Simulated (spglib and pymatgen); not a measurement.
Film: Li2Se, Fm-3m (No. 225), a = b = c = 5.9521 Å, α = β = γ = 90.00°.

Substrate: MgO, Fm-3m (No. 225), a = b = c = 4.1940 Å, α = β = γ = 90.00°; face (111).

### Question
Find a small coincidence cell for low-index faces of Li2Se on MgO (111), and its misfit.

### Answer
One answer among several that fit: lattice matching after Zur and McGill, cells up to 250 Å², about 3 % in length and 1 % in angle, strain as put on the film; geometry alone, chemistry at the interface ignored.

```json
[
 {"film face": "(001)", "film meshes": "7", "substrate meshes": "16", "area (Å²)": "121.9", "side 1 (Å)": "5.93", "side 2 (Å)": "20.76", "angle (°)": "81.8", "strain 1 (%)": "-0.4", "strain 2 (%)": "-1.4"},
 {"film face": "(110)", "film meshes": "5", "substrate meshes": "16", "area (Å²)": "121.9", "side 1 (Å)": "5.93", "side 2 (Å)": "20.55", "angle (°)": "90.0", "strain 1 (%)": "-0.4", "strain 2 (%)": "-2.4"},
 {"film face": "(111)", "film meshes": "9", "substrate meshes": "19", "area (Å²)": "144.7", "side 1 (Å)": "12.93", "side 2 (Å)": "12.93", "angle (°)": "60.0", "strain 1 (%)": "+2.4", "strain 2 (%)": "+2.4"},
 {"film face": "(211)", "film meshes": "5", "substrate meshes": "28", "area (Å²)": "213.3", "side 1 (Å)": "10.27", "side 2 (Å)": "20.76", "angle (°)": "90.0", "strain 1 (%)": "-0.4", "strain 2 (%)": "-1.4"}
]
```

MgO: The structure is the DFT-relaxed one (GGA, GGA+U or r2SCAN) of Materials Project entry mp-1265.

Structure: Materials Project mp-2286, relaxed with DFT. Analysis: spglib and pymatgen, 0.01 Å.
